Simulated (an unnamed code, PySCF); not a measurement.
# Data sheet of HgI2 (SMILES [I][Hg][I])

**Molecular properties.** Dipole moment: 0.00 D (HF/def2-TZVPD, PySCF) [1]. Dipole moment: 0.00 D (M06-2X/def2-TZVPD, PySCF) [2]. Dipole moment: 0.00 D (PBE/def2-TZVPD, PySCF) [1]. Highest occupied level: -10.14 eV (HF/def2-TZVPD, PySCF) [1]. Highest occupied level: -8.84 eV (M06-2X/def2-TZVPD, PySCF) [2]. Highest occupied level: -6.62 eV (PBE/def2-TZVPD, PySCF) [1]. Mean static polarisability: 109 bohr³ (HF/def2-TZVPD, PySCF) [1]. Mean static polarisability: 112 bohr³ (M06-2X/def2-TZVPD, PySCF) [2]. Mean static polarisability: 121 bohr³ (PBE/def2-TZVPD, PySCF) [1]. Orbital gap: 10.36 eV (HF/def2-TZVPD, PySCF) [1]. Orbital gap: 6.84 eV (M06-2X/def2-TZVPD, PySCF) [2]. Orbital gap: 2.91 eV (PBE/def2-TZVPD, PySCF) [1]. Atomisation energy De: 333.1 kJ/mol (RI-MP2/CBS(def2-TZVPPD,def2-QZVPPD)+[CCSD(T)-MP2]/def2-TZVPPD, the unnamed code) [3].

[1] gas phase, geometry PBE-D3(BJ)/def2-SVP. [2] gas phase, geometry PBE0-D3(BJ)/def2-SVP. [3] geometry B3LYP-D3(BJ)/def2-TZVP (unnamed code). Frozen core, no spin-orbit coupling.

Each value carries the errors of the level beside it; levels differ from row to row.
